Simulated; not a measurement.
# Ta, first-principles data

Ta:
```
CELL_PARAMETERS angstrom
      0.00000     3.00048     3.00048
      3.00048     0.00000     3.00048
      3.00048     3.00048     0.00000
ATOMIC_POSITIONS crystal
  Ta 0.00000 0.00000 0.00000
  Ta 0.25000 0.25000 0.25000
```

Space group Fd-3m (No. 227), diamond; conventional cell a = 6.0010 Å, b = 6.0010 Å, c = 6.0010 Å, α = 90.00°, β = 90.00°, γ = 90.00°.

Method: the unnamed program at the PBEsol level (PAW). Structure relaxed to zero pressure with the same functional. Other levels are named where they apply.

### Cell and energy

* **Volume per atom**: 27.01 Å³
* **Density**: 11.12 g/cm³

### Electronic structure

- Electronic character: metallic (no gap)
- Density of states at the Fermi level: 1.5 states/eV per atom (mean over ±0.08 eV)
- Gap with spin–orbit coupling: none (metallic)

### Mechanics

- Bulk modulus (Birch–Murnaghan fit) = 75.7 GPa
- Pressure derivative B′ = 3.2
- Elastic constants (relaxed ions, GPa) = C11 = 2.6, C12 = 111, C44 = -292
- Mechanical stability = unstable (C has a negative eigenvalue)

### Phonons

- Highest zone-centre frequency = 76 cm⁻¹
- Zone-centre stability = no imaginary mode at Γ

The start of the workflow was typed in or built on a structure type; neither database checked (COD, Materials Project) lists it. It is not the phase usual at ambient conditions (space group No. 229). Symmetry was held in the PBEsol relaxation. No spin polarisation was allowed. As this level gives no gap, shear constants depend on the k-mesh and smearing (Fermi–Dirac, 0.1 eV here). As this level gives no gap, phonon frequencies hold no LO–TO term and depend on the k-mesh and smearing (Fermi–Dirac, 0.1 eV here). Scalar-relativistic: spin–orbit coupling is off unless named, which matters more the heavier the elements.

Potentials: the earlier of the program's two PAW sets. The files were generated under PBE; for other functionals the program regenerates the frozen cores, and for LDA and PBEsol the local potential too.
